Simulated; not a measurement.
**Property card for InGaP₂**

InGaP2:
```
CELL_PARAMETERS angstrom
      2.02674     1.17014     6.64481
     -2.02674     1.17014     6.64481
      0.00000    -2.34027     6.64481
ATOMIC_POSITIONS crystal
  In 0.49949 0.49949 0.49949
  Ga 0.99978 0.99978 0.99978
  P  0.88050 0.88050 0.88050
  P  0.37024 0.37024 0.37024
```

Space group R3m (No. 160); conventional cell a = b = 4.053 Å, c = 19.934 Å, α = β = 90.00°, γ = 120.00°.

Method: PBE (plane waves, PAW). Structure relaxed to zero pressure with the same functional. Other levels are named where they apply.

Cell and energy:

- Volume per atom = 23.64 Å³
- Density = 4.33 g/cm³
- Formation energy from the elements (no fitted shifts) = -0.30 eV/atom

Electronic structure:

- Band gap = 0.53 eV (direct)
- Valence-band maximum = at Γ
- Conduction-band minimum = at Γ
- Electron effective mass = 0.057, 0.057, 0.083 mₑ (principal values)
- Electron effective mass with spin–orbit coupling = 0.057, 0.057, 0.083 mₑ (principal values)
- Hole effective mass, band 1 of 2 at the edge = 0.63 along x, 1.1 along z (mₑ)
- Hole effective mass, band 2 of 2 at the edge = 0.053 along x, 1.1 along z (mₑ)
- Hole effective mass with spin–orbit coupling = 0.096, 0.096, 1.1 mₑ (principal values)
- HSE06 gap on the PBE cell = 1.32 eV
- Gap with spin–orbit coupling = 0.50 eV
- Z2 indices of the occupied bands with spin–orbit coupling = 0;(000)

Mechanics:

Bulk modulus (Birch–Murnaghan fit): 65.5 GPa
Pressure derivative B′: 4.6
Elastic constants (relaxed ions, GPa): C11 = 121, C12 = 38.9, C13 = 33.7, C14 = -10.7, C33 = 138, C44 = 34.4
Mechanical stability: stable (all eigenvalues of C positive)
Hill bulk and shear moduli: 65.8 and 38.4 GPa
Young's modulus: 96.5 GPa
Poisson's ratio: 0.26
Debye temperature from the elastic constants: 343 K
Piezoelectric stress constants (proper, relaxed ions, C/m²): e15 = e24 = -0.08, e16 = e21 = 0.16, e22 = -0.16, e33 = 0.18

Phonons:

Highest zone-centre frequency (without LO–TO term): 339 cm⁻¹
Zone-centre stability: no imaginary mode at Γ

Charges:

- Bader charges = In +0.87, Ga +0.84, P -0.88 to -0.83 e

The first step of the workflow began from a Materials Project structure, measured or hypothetical; the Crystallography Open Database copy checked does not list it. With In and Ga taken as one species the cell has the higher symmetry F-43m, so it may be an ordered model of a mixed-site phase. Its standing as an ambient phase is unchecked. Symmetry was held in the PBE relaxation. Signs of piezoelectric constants follow the polarity of the cell as given. The references are the lowest solids computed at this level, not always the standard phases. Scalar-relativistic: spin–orbit coupling is off unless named, which matters more the heavier the elements.

Potentials: the later of the program's two PAW sets.
